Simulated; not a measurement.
Starting cell, Cu3N (ReO3 type, space group Pm-3m):

```xyz
4
Lattice="3.7872 0.0000 0.0000 0.0000 3.7872 0.0000 0.0000 0.0000 3.7872" Properties=species:S:1:pos:R:3 pbc="T T T"
N      0.0000     0.0000     0.0000
Cu     1.8936     0.0000     0.0000
Cu     0.0000     0.0000     1.8936
Cu     0.0000     1.8936     0.0000
```

Scan: atom 1 (N, nearest neighbour Cu at 1.894 Å; its periodic images, 3.8 Å or more away, move with it) is displaced along Cartesian [111], direction (0.577, 0.577, 0.577) in Cartesian axes, by s. The other atoms stay.

The numbers are results of r2SCAN (plane waves to 500 eV, PAW, scalar-relativistic), not measurements. k mesh 7×7×7 (Γ-centred), Fermi-Dirac smearing 0.05 eV. E stands for the smeared free energy. Compression counts positive. F∥ is the force on the atom along that direction. Cu3N is run without spin polarisation. Cu3N was relaxed with its symmetry unable to fall. The zero of ΔE is the undisplaced structure.

```tsv
s (Å)	ΔE (eV/cell)	F∥ (eV/Å)	P (GPa)
-0.380	1.289	6.292	9.86
-0.304	0.846	5.327	6.49
-0.228	0.485	4.156	3.71
-0.152	0.218	2.844	1.65
-0.076	0.055	1.443	0.38
0.000	0.000	0.000	-0.05
0.076	0.055	-1.443	0.38
0.152	0.218	-2.844	1.65
0.228	0.485	-4.156	3.71
0.304	0.846	-5.327	6.49
0.380	1.289	-6.292	9.86
```

What the scan shows:

The energy at s = 0.380 Å comes out as 1289 meV/cell. The force along the line at s = -0.380 Å is 6.29 eV/Å and the force constant k = d²E/ds² at s = 0 (finite differences) is 19.1 eV/Å². Symmetry of the curve: even: the same for both signs. Shape of the curve: a single well with its minimum at or next to zero displacement. Harmonic estimate at the end of the scan: ½ks² = 1377 meV/cell against the computed 1289 meV/cell, so the well is softer than harmonic there.

The 11 points together took around 2.4 core-minutes (rough).

(A displaced cell: forces are minus the slopes of the energy, force constants its curvatures, and phonons follow from these.)
